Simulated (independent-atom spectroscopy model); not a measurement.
Calculated: angle-resolved photoelectron peak ratio of a uniform film on a substrate, with effective attenuation lengths from TPP-2M inelastic mean free paths (nominal band gaps) corrected for elastic scattering by the single-scattering albedo, Dirac-Hartree-Slater cross sections, magic-angle geometry in the dipole approximation. Angles are from the surface normal. Film CaF₂ (3.03 g/cm³) on GaN (6.15 g/cm³), photon energy 9251.7 eV, peaks Ca 1s (film) and Ga 2s (substrate).

Attenuation lengths: 10.9 nm for the film peak in the film, 15.8 nm for the substrate peak in the film and 9.61 nm in the substrate.

**Question.** The model is R = R∞·[1 − exp(−d/(L_f cos θ))]/exp(−d/(L_s cos θ)), with L_f and L_s the lengths of the film and substrate peaks in the film, and R∞ = 1.916 the ratio of the two bulk signals. How thick is the film?

```
emission angle (°)  film/substrate ratio
                 0                  1.08
                10                  1.10
                20                  1.16
                30                  1.27
                40                  1.46
                45                  1.60
                50                  1.80
                55                  2.06
```

**Answer.** d = 5.5 nm. At normal emission 1 − exp(−d/L_f) = 0.397 and exp(−d/L_s) = 0.706, which gives R ≈ 1.08.
